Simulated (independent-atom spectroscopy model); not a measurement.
# TiFe₂: calculated X-ray and electron spectroscopy data

Density 6.855 g/cm³ (from a cell in the Crystallography Open Database); formula mass 160 g/mol; mass fractions Ti 30.0 %, Fe 70.0 %.

**Electron backscattering and penetration.** Simulated by single-scattering Monte Carlo in a thick homogeneous target (6000 tracks per energy, so values carry statistical noise): Dirac partial-wave elastic cross sections of free atoms and continuous slowing down by the Joy-Luo formula, without straggling or secondary electrons. Tracks are followed down to 3 % of the beam energy or 100 eV, whichever is larger.

Beam tilt 30° from the normal.

```
beam (keV)  backscatter coefficient  mean exit energy / beam energy  depth holding 99 % of tracks (nm)  median deposition depth (nm)  radius holding 90 % of exits (nm)
         5                     0.31                            0.70                                130                            40                                 76
        10                     0.32                            0.70                                400                           120                                240
        15                     0.32                            0.70                                780                           250                                480
```

**Microprobe k-ratios.** k-ratios are calculated against notional pure-element standards by Monte Carlo with 8000 tracks; absorption is included, secondary fluorescence is not, and H to Be give no line.

Beam 20 keV at normal incidence, take-off angle 40°.

| line | mass share (%) | k-ratio | k / mass fraction | escaping fraction | mean depth (nm) |
| --- | --- | --- | --- | --- | --- |
| Ti Kα | 30.0 | 0.295 | 0.98 | 0.94 | 370 |
| Fe Kα | 70.0 | 0.675 | 0.96 | 0.95 | 340 |

Timing: of two timed runs behind this (inputs of 12 atoms), the shorter took 0.81 s of wall time and the longer 1.1 s, on one thread of Intel Xeon at 2.6 GHz (Ice Lake). The hosts were shared with other jobs, which can slow a run.
